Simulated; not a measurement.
MgCdS2, ordered on the rocksalt lattice (P4/mmm) with 4 atoms a cell, relaxed with r2SCAN, was run in a plane-wave code under altered settings. All numbers are computed, without spin polarisation but where a row says otherwise.

```yaml
crystal:
  lattice:
    - [3.78301, 0.00000, 0.00000]
    - [0.00000, 3.78301, 0.00000]
    - [0.00000, 0.00000, 5.35245]
  atoms:
    - { symbol: Mg, position: [0.00000, 0.00000, 0.00000] }
    - { symbol: S, position: [0.00000, 0.00000, 0.50000] }
    - { symbol: Cd, position: [0.50000, 0.50000, 0.50000] }
    - { symbol: S, position: [0.50000, 0.50000, 0.00000] }
```

The base run's other keys:
```yaml
kpoints:
  mp_grid: { grid: [4, 4, 2] }
hamiltonian:
  xc: hse06
scf:
  occupations: { method: fixed }
  n_extra_bands: 5
```

It takes 15 iterations with 1465 plane waves at 420 eV and 12 k points, and leaves a mean stress of -0.09 GPa. The gap over this mesh is 1.226 eV. It ran on 4 threads of Arm Neoverse V1, on a shared host.

Outcomes, with energy and stress as changes against the base:

| setting | outcome | ΔF (meV/atom) | Δ mean stress (GPa) | gap on the mesh (eV) | iterations | wall time |
| --- | --- | --- | --- | --- | --- | --- |
| PBE hybrid, exx coeff 0.15, omega 0.3 1/Å | converged | – | +0.7 | 0.700 | 13 | 8.1 s |
| PBE hybrid, exx coeff 0.5, omega 0.2078 1/Å | converged | – | -1.4 | 2.369 | 20 | 10 s |
| kpoints.mp_grid.grid: [8, 8, 1] | converged | -138 | -3.1 | 1.478 | 14 | 13 s |
| accuracy: low | converged | 0.0 | 0.0 | 1.226 | 15 | 8.4 s |

A dash marks a value that wasn't obtained or can't be compared. Stress is positive in compression. The base took 8.5 s. The base's mesh is coarse for a hybrid, so its own values aren't converged.

- PBE hybrid, exx coeff 0.15, omega 0.3 1/Å. That is 15 % exact exchange, screened with ω = 0.3 1/Å, against HSE06's 25 % screened at 0.208 1/Å. The mean stress moves by +0.7 GPa and the gap on the mesh by -0.526 eV (to 0.700). Totals of different functionals aren't comparable.
- PBE hybrid, exx coeff 0.5, omega 0.2078 1/Å. That is 50 % exact exchange, screened with ω = 0.2078 1/Å, against HSE06's 25 % screened at 0.208 1/Å. The mean stress moves by -1.4 GPa and the gap on the mesh by +1.143 eV (to 2.369). Totals of different functionals aren't comparable. The program warns that on this mesh the truncation of the exchange isn't bounded, so part of the change can be an error of the mesh.
- kpoints.mp_grid.grid: [8, 8, 1]. The free energy moves by -138 meV an atom, the mean stress by -3.1 GPa and the gap on the mesh by +0.252 eV (to 1.478). The mesh is too coarse.

Within 1 meV an atom, 0.1 GPa and 0.005 eV of the base stay: accuracy: low.

Spin-orbit coupling is left out.

The program warns that its thresholds are loose for a hybrid's stress.

The meshes of the hybrids are coarse, so their gaps aren't converged to the digits shown.
